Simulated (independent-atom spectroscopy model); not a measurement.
# LiVO₃: microprobe k-ratios

Material: LiVO₃, density 3.034 g/cm³ (from a DFT-relaxed cell). Simulated microprobe data: single-scattering Monte Carlo (8000 tracks, Dirac elastic cross sections, Joy-Luo stopping), k-ratios against notional pure-element standards, absorption on the way out, no fluorescence or Coster-Kronig feeding. H to Be give no line. Absorption of lines under 1 keV comes from tables that are poor there, so their k-ratios are uncertain by tens of per cent; lines near an edge of the matrix are ill-defined too.

Input settings:

```yaml
task: "epma"
elements: ["Li", "V", "O"]
counts: [1, 1, 3]
density: 3.034   # g/cm^3
beam_energy: 10.0   # keV
take_off_angle: 40   # deg
```

Beam 10 keV at normal incidence, take-off angle 40°.

| line | mass share (%) | k-ratio | k / mass fraction | escaping fraction | mean depth (nm) |
| --- | --- | --- | --- | --- | --- |
| V Kα | 48.1 | 0.411 | 0.85 | 0.99 | 200 |
| O Kα | 45.3 | 0.207 | 0.46 | 0.33 | 330 |

Run: 0.46 s of CPU time on 1 thread of Intel(R) Xeon(R) Processor @ 2.60GHz (shared host), peak memory 0.87 GiB. The time includes the standards where they had not yet been cached.
